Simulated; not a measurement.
Cu2SiSe3, in the lowest among the structures calculated here: Cc (No. 9), mS24; a = 6.7443 Å, b = 11.8327 Å, c = 6.7694 Å, α = 90.00°, β = 108.58°, γ = 90.00°; Si 4a (0.029, 0.085, 0.024); Cu 4a (0.013, 0.245, 0.503); Cu 4a (0.001, 0.414, 0.000); Se 4a (0.387, 0.085, 0.124); Se 4a (0.392, 0.743, 0.128); Se 4a (0.390, 0.421, 0.144). Computed with PBE (plane waves to 420 eV, PAW, scalar-relativistic). Element references, the lowest calculated here: Cu (Fm-3m), Se (P3₁21), Si (Fd-3m).

**Question.** Give the formation energy of this Cc form of Cu2SiSe3 from the elements at the level PBE.

**Answer.** -0.28 eV/atom.

Static energies, no anion corrections, no zero-point energy. Values are rounded to 0.01 eV/atom. The compounds carry no spin polarisation.
